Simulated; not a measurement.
A run. Input:

Input:
```yaml
crystal:
  lattice:
    - [2.5114452401, 0.0, 0.0]
    - [-1.2557226201, 2.1749753781, 0.0]
    - [0.0, 0.0, 8.2816793995]
  atoms:
    - { symbol: Cu, position: [0.0, 0.0, 0.0] }
    - { symbol: Cu, position: [0.0, 0.0, 0.5] }
    - { symbol: Cu, position: [0.3333333333, 0.6666666667, 0.25] }
    - { symbol: Cu, position: [0.6666666667, 0.3333333333, 0.75] }
kpoints:
  mp_grid: { grid: [19, 19, 5] }
basis: { xc_grid: 2 }
hamiltonian:
  xc: pbesol
  pseudopotentials: { kind: paw }
scf:
  occupations: { method: gaussian, width: 0.1 }
relax:
  f_tol: 0.01
  max_steps: 60
  cell: { stress_tol: 0.03 }
output: { eigenvalues: true }
```

Output (shortened):

```
Pseudopotential: Cu, paw, valence charge 19
Functional definition: PBEsol
Crystal: 4 atoms, lattice volume = 45.237 Å³
Basis set: ecut = 420 eV, 885 PW (Γ), exchange–correlation on 36×36×120 points (8 copies of the dense FFT grid, shifted against one another)
Bands: 46, of which v1, the nominal top of the filled ones, is band 38 counted from 1 (37 counted from 0)
Symmetry: 24 space group operations
Space group: P63/mmc (ITA 194), of the structure as read, at distance tolerance 3.6e-5 Å
k-points: 120 of 1805
SCF 1 converged in 7 iterations: F = -26355.079434 eV  dr2 = 2.31e-8
relax step   1: F+E_penalty+E_count = -26355.07943365 eV  Δ(F+E_penalty+E_count) = +0.000e0 eV  max|allowed force component| = 3.469e-17 eV/Å  Δτ_max = 0.0000 Å  P = +0.090 GPa  Ω = 45.237 Å³  (7 SCF iters, dr2 threshold 1.00e-7 eV, accepted)
Crystal: 4 atoms, lattice volume = 45.248 Å³
SCF 2 converged in 6 iterations: F = -26355.079516 eV  dr2 = 9.85e-11
relax step   2: F+E_penalty+E_count = -26355.07951599 eV  Δ(F+E_penalty+E_count) = -8.234e-5 eV  max|allowed force component| = 2.660e-17 eV/Å  Δτ_max = 0.0000 Å  P = +0.046 GPa  Ω = 45.248 Å³  energy of the carried Pulay correction = -8.890e-6 eV  (6 SCF …
Crystal: 4 atoms, lattice volume = 45.251 Å³
SCF 3 converged in 6 iterations: F = -26355.079586 eV  dr2 = 1.90e-11
relax step   3: F+E_penalty+E_count = -26355.07958577 eV  Δ(F+E_penalty+E_count) = -6.978e-5 eV  max|allowed force component| = 2.168e-17 eV/Å  Δτ_max = 0.0000 Å  P = +0.029 GPa  Ω = 45.251 Å³  energy of the carried Pulay correction = -1.208e-5 eV  (6 SCF …
Crystal: 4 atoms, lattice volume = 45.265 Å³
SCF 4 converged in 6 iterations: F = -26355.079576 eV  dr2 = 2.66e-11
relax step   4: F+E_penalty+E_count = -26355.07957571 eV  Δ(F+E_penalty+E_count) = +1.006e-5 eV  max|allowed force component| = 8.095e-18 eV/Å  Δτ_max = 0.0000 Å  P = -0.021 GPa  Ω = 45.265 Å³  energy of the carried Pulay correction = -2.252e-5 eV  (6 SCF …
Crystal: 4 atoms, lattice volume = 45.265 Å³
SCF 5 converged in 8 iterations: F = -26355.079592 eV  dr2 = 1.25e-15
relax step   5: F+E_penalty+E_count = -26355.07959151 eV  Δ(F+E_penalty+E_count) = -1.580e-5 eV  max|allowed force component| = 1.156e-17 eV/Å  Δτ_max = 0.0000 Å  P = -0.022 GPa  Ω = 45.265 Å³  stress off target by 2.22e-2 GPa  SCF on the basis re-selected at …
SCF converged after 8 iterations
Stability not checked: this state was not tested for a lower state beside it, because too few of the mixer's solves of this state at the end of the SCF gave a …
Free energy (F): -26355.079592 eV
Harris-Foulkes:  -26355.079592 eV  (|F-HF|=0.00e0)
Internal energy: -26355.074497 eV  (E = F + TS)
E sigma→0 (E₀):  -26355.077044 eV
Entropy (-TS):   -0.005095 eV (-1.274 meV/atom)
Fermi energy:    17.558551 eV
--- Per-component energies (eV) ---
  E_band       = -1382.613861
  E_kinetic    = 1202.555122
  E_local      = -15882.081127  (includes V_loc(G=0)·N_el)
  E_nonlocal   = 1564.132654
  E_hartree    = 6994.938422
  E_xc         = -357.621890
  E_vxc        = -463.579274  (∫ρ·V_xc dr)
  E_paw        = -6503.091930  (= ΣΔE_a)
  E_vpaw       = -1793.519063  (= ΣTr[D̂ρ^β])
  E_aug_tail   = 0.000979  (compensation charges beyond the density's cutoff)
  E_ewald      = -13374.731538
  E_core_change = 0.824809  (= ΣΔE_core)
  E_smearing   = -0.005095  (= −TS)
  E_closure    =  0.000000  (closes the sum)
  Σ components = -26355.079592   (vs F -26355.079592, Δ=0.00e0)
--- Forces (eV/Å), atoms counted from 1 ---
  atom   1  Cu     0.00000000     0.00000000     0.00000000
  atom   2  Cu     0.00000000     0.00000000     0.00000000
  atom   3  Cu     0.00000000     0.00000000     0.00000000
  atom   4  Cu     0.00000000     0.00000000     0.00000000
  max |Σ_I F_I| component: 9.25e-18 eV/Å
--- Stress (GPa, compression-positive) ---
       -0.022201       0.000000       0.000000
        0.000000      -0.022201       0.000000
        0.000000       0.000000      -0.020357
  P = ⅓ Tr σ = -0.0216 GPa (-0.216 kbar)
--- Band table (eV; the first three rows and the last of 120) ---
  k-point 0: bands = ["-94.8389", "-94.8326", "-94.8281", "-94.8218", "-52.4099", "-52.3488", "-52.3452", "-52.3117", "-52.3117", "-52.3047", "-52.3047", "-52.2995", "-52.2995", "-52.2925", "-52.2925", "-52.2838", "7.7425", "9.9062", "9.9119", "12.1507", …
  k-point 1: bands = ["-94.8385", "-94.8338", "-94.8270", "-94.8222", "-52.4068", "-52.3666", "-52.3274", "-52.3113", "-52.3113", "-52.3060", "-52.3060", "-52.2983", "-52.2983", "-52.2930", "-52.2930", "-52.2869", "7.8357", "9.1759", "10.6945", "12.0910", …
  k-point 2: bands = ["-94.8374", "-94.8357", "-94.8250", "-94.8233", "-52.3979", "-52.3840", "-52.3100", "-52.3100", "-52.3098", "-52.3081", "-52.3081", "-52.2961", "-52.2961", "-52.2958", "-52.2942", "-52.2942", "8.1130", "8.5656", "11.3991", "11.8699", …
  k-point 119: bands = ["-94.8195", "-94.8195", "-94.8150", "-94.8150", "-52.3937", "-52.3928", "-52.3870", "-52.3810", "-52.3752", "-52.3741", "-52.3626", "-52.3610", "-52.3266", "-52.3214", "-52.3186", "-52.3173", "13.2351", "13.2397", "13.2785", "13.2890", …
--- Relaxed structure (4 steps of the walk, 4 accepted, 1 SCFs on fresh bases) ---
  F+E_penalty+E_count = -26355.07959151 eV   max|allowed force component| = 1.156e-17 eV/Å   (the final SCF, on the basis selected at the relaxed cell)
  cell:  # Å, volume = 45.2646 Å³
    - [2.514444678574409, 2.89020311429826e-11, 0.0]
    - [-1.2572223393122344, 2.1775729680415847, 0.0]
    - [0.0, 0.0, 8.266923985459899]
  atoms:
    - { symbol: Cu, position: [0.0, 0.0, 0.0] }
    - { symbol: Cu, position: [0.0, 0.0, 0.5] }
    - { symbol: Cu, position: [0.3333333333333334, 0.6666666666666669, 0.25] }
    - { symbol: Cu, position: [0.6666666666666667, 0.33333333333333337, 0.7500000000000001] }
```

Cost: roughly 60 core-seconds on shared cores.

Space group P6_3/mmc (dhcp (α-La type)). The workflow started from a Materials Project entry (that database holds measured and hypothetical structures alike); the Crystallography Open Database copy checked does not list it. It is not the phase usual at ambient conditions (space group No. 225). The PBEsol relaxation kept the symmetry of its start; whether a distortion lowers the energy is not shown. No spin polarisation was allowed.

Potentials: the later of the program's two PAW sets.

The program is a plane-wave DFT code.
